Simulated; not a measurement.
YbBPd3:
```cif
data_BPd3Yb
_chemical_formula_sum 'Pd3 Yb1 B1'
_space_group_name_H-M_alt 'P 1'
_space_group_IT_number 1
_cell_length_a 4.27405
_cell_length_b 4.27405
_cell_length_c 4.27405
_cell_angle_alpha 90.000
_cell_angle_beta 90.000
_cell_angle_gamma 90.000
loop_
_space_group_symop_operation_xyz
  'x, y, z'
loop_
_atom_site_label
_atom_site_type_symbol
_atom_site_fract_x
_atom_site_fract_y
_atom_site_fract_z
_atom_site_occupancy
Pd1 Pd 0.00000 0.50000 0.50000 1
Pd2 Pd 0.50000 0.00000 0.50000 1
Pd3 Pd 0.50000 0.50000 0.00000 1
Yb1 Yb 0.00000 0.00000 0.00000 1
B1 B 0.50000 0.50000 0.50000 1
```
Starting moments (μB, in the order of the atoms Pd Pd Pd Yb B): 0.0 0.0 0.0 0.3 0.1.

Relaxed with r²SCAN.

Question: Which orbitals make up the states near the Fermi level in plane-wave PAW r²SCAN?

Answer: Within 0.5 eV of the Fermi level: Yb 4f 75 %, Pd 4d 9 %, B 2p 9 %. Projections are on Löwdin-orthogonalised atomic valence shells; empty p or d shells of many metals are not among them.

Question: Tabulate the density of states.

Answer: States/eV per cell of 5 atoms, in 0.25 eV bins, energy from the Fermi level.

| E (eV) | total | Pd 4d | Yb 4f | Yb 5d |
|---|---|---|---|---|
| -7.85 | 0.06 | 0.02 | 0.00 | 0.00 |
| -7.60 | 0.02 | 0.01 | 0.00 | 0.00 |
| -7.35 | 0.00 | 0.00 | 0.00 | 0.00 |
| -7.10 | 0.26 | 0.16 | 0.00 | 0.02 |
| -6.85 | 0.98 | 0.58 | 0.00 | 0.06 |
| -6.60 | 1.85 | 1.06 | 0.00 | 0.07 |
| -6.35 | 2.44 | 1.34 | 0.00 | 0.09 |
| -6.10 | 2.55 | 1.34 | 0.00 | 0.10 |
| -5.85 | 2.66 | 1.44 | 0.00 | 0.10 |
| -5.60 | 3.67 | 2.13 | 0.01 | 0.13 |
| -5.35 | 4.81 | 3.64 | 0.02 | 0.09 |
| -5.10 | 6.23 | 5.09 | 0.01 | 0.27 |
| -4.85 | 3.95 | 2.99 | 0.01 | 0.34 |
| -4.60 | 6.73 | 5.39 | 0.02 | 0.54 |
| -4.35 | 6.47 | 5.50 | 0.02 | 0.48 |
| -4.10 | 10.23 | 9.27 | 0.04 | 0.56 |
| -3.85 | 11.46 | 10.37 | 0.05 | 0.42 |
| -3.60 | 10.65 | 9.60 | 0.04 | 0.50 |
| -3.35 | 7.98 | 7.28 | 0.04 | 0.32 |
| -3.10 | 11.03 | 9.94 | 0.10 | 0.56 |
| -2.85 | 12.07 | 11.35 | 0.18 | 0.25 |
| -2.60 | 4.36 | 3.90 | 0.03 | 0.15 |
| -2.35 | 4.32 | 3.59 | 0.03 | 0.25 |
| -2.10 | 6.04 | 4.62 | 0.04 | 0.40 |
| -1.85 | 5.45 | 4.55 | 0.03 | 0.22 |
| -1.60 | 0.78 | 0.27 | 0.02 | 0.12 |
| -1.35 | 0.41 | 0.11 | 0.01 | 0.10 |
| -1.10 | 0.32 | 0.08 | 0.03 | 0.05 |
| -0.85 | 0.57 | 0.11 | 0.25 | 0.03 |
| -0.60 | 30.76 | 0.62 | 29.72 | 0.07 |
| -0.35 | 15.10 | 0.76 | 13.41 | 0.14 |
| -0.10 | 14.71 | 1.48 | 11.01 | 0.40 |
| 0.15 | 3.42 | 0.93 | 0.65 | 0.30 |
| 0.40 | 1.86 | 0.54 | 0.07 | 0.31 |
| 0.65 | 2.35 | 0.67 | 0.04 | 0.60 |
| 0.90 | 2.21 | 0.63 | 0.02 | 0.61 |
| 1.15 | 1.58 | 0.39 | 0.01 | 0.48 |
| 1.40 | 1.27 | 0.27 | 0.01 | 0.44 |
| 1.65 | 1.11 | 0.20 | 0.00 | 0.47 |
| 1.90 | 1.45 | 0.23 | 0.00 | 0.67 |
| 2.15 | 1.38 | 0.19 | 0.00 | 0.74 |
| 2.40 | 1.58 | 0.19 | 0.00 | 0.95 |
| 2.65 | 1.96 | 0.21 | 0.00 | 1.29 |
| 2.90 | 2.54 | 0.28 | 0.00 | 1.73 |
| 3.15 | 2.39 | 0.21 | 0.00 | 1.60 |
| 3.40 | 2.49 | 0.18 | 0.00 | 1.61 |
| 3.65 | 2.38 | 0.17 | 0.00 | 1.54 |
| 3.90 | 2.38 | 0.16 | 0.00 | 1.57 |
| 4.15 | 2.48 | 0.14 | 0.00 | 1.62 |
| 4.40 | 1.78 | 0.12 | 0.00 | 1.08 |
| 4.65 | 2.41 | 0.15 | 0.00 | 1.34 |

Space group Pm-3m (cubic perovskite). The workflow started from an entry of the Crystallography Open Database (COD). Its standing as an ambient phase is unchecked. The cell was relaxed with r²SCAN under the symmetry of its start; whether a distortion lowers the energy is not shown. Spin order of the final state: ferromagnetic, the only order run, not a proven ground state. Caveat: open 4f shells can settle in a state that is not the lowest. Other orbital occupations within this spin state were not tried. No Hubbard U is applied. Scalar-relativistic: spin–orbit coupling is off unless named, which matters more the heavier the elements.

Potentials: the later of the program's two PAW sets.
